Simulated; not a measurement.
Method: DFT PBE, scalar-relativistic, plane waves, PAW. Settings: cutoff 420 eV, Γ-centred meshes spaced at most about 0.3 Å⁻¹, and about 0.25 Å⁻¹ or finer for metals (2π included), Gaussian smearing. No spin polarisation.

Temperature and zero-point effects are left out.

**Question.** Which of these relaxed structures of LuP2Au is the lowest in energy?
A.

```
Lu P Au
1.0
     3.65983    0.00000    0.00000
     0.00000    3.80807    0.00000
     0.00000    0.00000    5.57119
Lu P Au
1 2 1
Cartesian
  1.8299 0.0000 0.0000
  0.0000 1.9040 4.4335
  0.0000 1.9040 1.1377
  0.0000 0.0000 2.7856
```

B.

```
Lu P Au
1.0
     3.68967    0.00000    0.00000
     0.00000    3.68967    0.00000
     0.00000    0.00000    5.82328
Lu P Au
1 2 1
Direct
  0.50000 0.50000 0.50000
  0.00000 0.00000 0.69388
  0.00000 0.00000 0.30612
  0.50000 0.50000 0.00000
```

C.

```
Lu P Au
1.0
     2.67788   -3.74525    0.00000
     2.67788    3.74525    0.00000
     0.00000    0.00000    5.57007
Lu P Au
1 2 1
Direct
  0.50000 0.50000 0.50000
  0.86407 0.13593 0.50000
  0.13593 0.86407 0.50000
  0.50000 0.50000 0.00000
```

D.

```
Lu P Au
1.0
     2.40203    1.38681    5.24769
    -2.40203    1.38681    5.24769
     0.00000   -2.77363    5.24769
Lu P Au
1 2 1
Cartesian
  0.0000 0.0000 0.0000
  0.0000 0.0000 10.1986
  0.0000 0.0000 5.5444
  0.0000 0.0000 7.8715
```

**Answer.** A. The next of these, B, lies 230 meV/atom higher. Forms: A Pmmm; B P4/mmm; D R-3m; C Cmmm. Counting P atoms around Au and Lu (those within 1.25 times the shortest such distance or 1.15 times the sum of covalent radii; the shortest distance is added where it exceeds 1.18 times the sum of covalent radii): A has Lu 8, Au 4; B has Lu 8, Au 8 from 3.2 Å; D has Lu 6, Au 2; C has Lu 6, Au 12 from 3.9 Å. A holds P–P pairs (shortest 2.28 Å); B holds P–P pairs (shortest 2.26 Å); C holds P–P pairs (shortest 2.04 Å) (bonds between like non-metal atoms; other contacts aren't counted). All come from invented guesses.

Spin–orbit coupling, which can matter for Au, is left out. Cells relaxed within their symmetry can be saddle points. Some types were kept out of the candidates beforehand, so the set may lack a known form.
